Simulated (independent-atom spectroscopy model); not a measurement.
# Microprobe k-ratios of CsHS₂O₇

Material: CsHS₂O₇, density 2.737 g/cm³ (from a DFT-relaxed cell). k-ratios are calculated against notional pure-element standards by Monte Carlo with 8000 tracks; absorption is included, secondary fluorescence is not, and H to Be give no line. Absorption of lines under 1 keV comes from tables that are poor there, so their k-ratios are uncertain by tens of per cent; lines near an edge of the matrix are ill-defined too.

Beam 25 keV at normal incidence, take-off angle 40°.

| line | mass share (%) | k-ratio | k / mass fraction | escaping fraction | mean depth (nm) |
| --- | --- | --- | --- | --- | --- |
| Cs Lα | 42.9 | 0.364 | 0.85 | 0.85 | 1400 |
| S Kα | 20.7 | 0.152 | 0.73 | 0.60 | 1500 |
| O Kα | 36.1 | 0.0636 | 0.18 | 0.06 | 1600 |

Run: 0.84 s of CPU time on 1 thread of Intel(R) Xeon(R) Processor @ 2.60GHz (shared host), peak memory 0.87 GiB. The time includes the standards where they had not yet been cached.
